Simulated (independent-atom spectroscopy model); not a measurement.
# X-ray reflectivity of NbN / SiO₂

Model calculation of the specular X-ray reflectivity by Parratt recursion with Névot-Croce roughness and Henke factors; no beam divergence or background; θ is the grazing angle of incidence, not 2θ. Photon energy 17479.3 eV; layers from the top.

```
layer  density (g/cm³)  thickness (nm)  roughness of its top (nm)
  NbN             7.51            45.9                       0.61
 SiO₂              2.2       substrate                       0.16
```

(θ (°), log₁₀ R): (0.060, 0.00), (0.070, -0.01), (0.080, -0.01), (0.090, -0.01), (0.100, -0.01), (0.110, -0.01), (0.120, -0.01), (0.130, -0.01), (0.140, -0.02), (0.150, -0.02), (0.160, -0.04), (0.170, -0.12), (0.180, -0.39), (0.190, -1.39), (0.200, -0.72), (0.210, -1.19), (0.220, -1.46), (0.230, -1.06), (0.240, -1.70), (0.250, -1.88), (0.260, -1.37), (0.270, -1.71), (0.280, -2.89), (0.290, -1.76), (0.300, -1.72), (0.310, -2.45), (0.320, -2.58), (0.330, -1.95), (0.340, -2.07), (0.350, -3.08), (0.360, -2.65), (0.370, -2.18), (0.380, -2.36), (0.390, -3.50), (0.400, -2.84), (0.410, -2.40), (0.420, -2.57), (0.430, -3.68), (0.440, -3.11), (0.450, -2.62), (0.460, -2.74), (0.470, -3.69), (0.480, -3.45), (0.490, -2.83), (0.500, -2.89), (0.510, -3.62), (0.520, -3.91), (0.530, -3.07), (0.540, -3.02), (0.550, -3.57), (0.560, -4.62), (0.570, -3.32), (0.580, -3.16), (0.590, -3.54), (0.600, -5.69), (0.610, -3.62), (0.620, -3.32), (0.630, -3.55), (0.640, -4.72), (0.650, -3.99)

The reflectivity stays below one half from 0.18° on. Away from its ends the grid shows 13 minima deeper than 0.02 in log₁₀ R, and log₁₀ R is -4.0 at 0.65°.
